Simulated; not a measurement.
Al$_{2}$Os (cubic Laves (MgCu2 type), space group No. 227) under volume change, PBEsol in a plane-wave PAW code, scaled uniformly.

| V (Å³/atom) | E − E(relaxed) (meV/atom) | P (GPa) |
|---|---|---|
| 12.492 | 76.4 | 21.55 |
| 12.904 | 32.0 | 13.17 |
| 13.316 | 7.6 | 6.06 |
| 13.727 | 0.0 | 0.00 |
| 14.139 | 6.8 | -5.14 |
| 14.551 | 25.8 | -9.52 |
| 14.963 | 55.1 | -13.23 |

What does a third-order Birch–Murnaghan fit give for V₀, B₀ and B′?

V₀ = 13.73 Å³/atom, B₀ = 186 GPa, B′ = 4.4.

Space group Fd-3m (cubic Laves (MgCu2 type)). The cell is a constructed one: a structure type filled with these elements; neither database checked (COD, Materials Project) lists it. Whether it is the stable phase at ambient conditions was not checked. Symmetry was held in the PBEsol relaxation; whether a distortion lowers the energy is not shown. No spin polarisation was allowed. Spin–orbit coupling is left out wherever it is not named.

Potentials: the earlier of the program's two PAW sets. The files were generated under PBE; for other functionals the program regenerates the frozen cores, and for LDA and PBEsol the local potential too.
